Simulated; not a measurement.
## CsPb2Br5: Field gradients at the nuclei

The cell is a computed structure from the Materials Project (it need not be an observed phase).

Space group I4/mcm (No. 140); a = 8.5372, c = 15.5859 Å.

```
site  Wyckoff  site symmetry       x       y       z
  Cs       4a            422  0.0000  0.0000  0.7500
  Pb       8h           m.2m  0.3326  0.1674  0.5000
 Br7       4c          4/m..  0.0000  0.0000  0.5000
 Br9      16l            ..m  0.1538  0.3462  0.3736
```

One atom of each set is listed; the run and its k-mesh use a cell of 16 atoms with edges of 9.86, 9.86, 9.86 Å.

Computed with an electronic-structure code: DFT, PBE, plane waves and PAW, scalar-relativistic, 420 eV cutoff, Γ-centred 5×5×5 k-points, Fermi–Dirac smearing 0.02 eV.

Conventions: |V_zz| ≥ |V_yy| ≥ |V_xx|, η = (V_xx − V_yy)/V_zz, C_Q = eQV_zz/h.

133Cs: I = 7/2, Q = -3.430 mb; ⁷⁹Br: I = 3/2, Q = 308.7 mb. Quadrupole moments are those of Pyykkö's year-2017 table.

Task: Which values are expected at the nuclei?

Result: 

```
site  atoms           first shell  V_xx, V_yy, V_zz (10²¹ V/m²)     η  C_Q (MHz)
  Cs      2  10 Br at 3.76–3.90 Å             0.19, 0.19, -0.38  0.00      0.031
  Pb      4   8 Br at 2.92–3.38 Å          -2.47, -13.30, 15.78  0.69          –
 Br7      2        4 Pb at 3.18 Å            9.16, 9.16, -18.32  0.00       -137
 Br9      8        1 Pb at 2.92 Å            -2.46, -7.19, 9.64  0.49       72.0
```

An axis of threefold or higher order runs through Cs and Br7, so V_zz lies along it and η is zero. At Br9 V_zz points along its bond to Pb (within 6°).

Pb has no stable isotope with a ground-state quadrupole moment in the table, so no C_Q is given.

Spin–orbit coupling is left out, which by the program's warning shifts gradients at and beside heavy atoms such as Pb by some per cent, and by up to a factor of two.

The run took 2 min of wall time (2 min of CPU time) and 1.2 GiB at its peak, on 1 thread of Arm Neoverse V1 (aarch64; 8 cores open to the job, memory cap 2.5 GiB, no GPU), a shared host with a load of 0.6 a core.
